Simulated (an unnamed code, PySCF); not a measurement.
Name substances whose values fall in all of these windows: highest occupied level -11 to -7.7 eV (CAM-B3LYP/def2-TZVPD, PySCF); atomisation energy 650 to 980 kcal/mol (CCSD(T)/CBS(cc-pVTZ,cc-pVQZ) + [CCSDT(Q) - CCSD(T)]/cc-pVDZ + core + X2C, the unnamed code); orbital gap 5 to 6.8 eV (PBE/def2-TZVPD, PySCF).

Several could match; the one computed here: 

| substance | highest occupied level | atomisation energy | orbital gap | conditions |
|---|---|---|---|---|
| C2H6O (SMILES CCO) | -9.42 eV | 812.0 kcal/mol | 5.84 eV | gas phase, geometry PBE0-D3(BJ)/def2-TZVP; electronic, to ground-state atoms. No spin-orbit coupling; gas phase, geometry B3LYP-D3(BJ)/def2-TZVP |

Stability and synthesis are not judged here.
